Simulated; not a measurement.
With PBEsol (plane waves, PAW), CuCl in the wurtzite structure (P6_3mc) relaxes to a = 3.717 Å, c = 6.181 Å. Cu has 4 nearest neighbours from 2.27 Å (tetrahedral); Cl has 4 nearest neighbours from 2.27 Å (tetrahedral). Its formation energy from the elements is -0.36 eV/atom, with no fitted shifts.

The Kohn–Sham gap is 0.60 eV (direct). The valence maximum lies at Γ and the conduction minimum at Γ. HSE06 on the same cell gives 2.51 eV. Electrons at the band edge weigh 0.19, 0.22, 0.22 mₑ (principal values).

The bulk modulus is 61.0 GPa. The relaxed-ion elastic constants in GPa are C11 = 73.9, C12 = 53.9, C13 = 52.7, C33 = 95.9, C44 = 10.4. The elastic constants imply a Debye temperature near 205 K. Without the LO–TO term the highest mode at Γ lies at 33.9 meV.

The workflow started from an entry of the Crystallography Open Database (COD), which files this formula under 2 space groups. It is not the phase usual at ambient conditions (space group No. 216). The PBEsol relaxation kept the symmetry of its start; of distortions, only those at the zone centre were tested. The run is not spin-polarised. The references are the lowest solids computed at this level, not always the standard phases (solids in place of the gases).

Potentials: the later of the program's two PAW sets.
